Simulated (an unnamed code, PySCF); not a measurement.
Question: A design asks for mean static polarisability 29 to 43 bohr³ (B3LYP/def2-TZVPD, PySCF); atomisation energy 330 to 430 kcal/mol (CCSD(T)/CBS(cc-pV(Q+d)Z,cc-pV(5+d)Z) + [CCSDT(Q) - CCSD(T)]/cc-pV(D+d)Z + core + X2C, the unnamed code). Which of the computed substances qualify?

Answer: One answer among several that fit: 

```tsv
substance	mean static polarisability	atomisation energy	conditions
CH3S (SMILES C[S], multiplicity 2)	35.7 bohr³	382.9 kcal/mol	gas phase, geometry r2SCAN-D4/def2-TZVP; electronic, to ground-state atoms. No spin-orbit coupling
```

Stability and synthesis are not judged here.
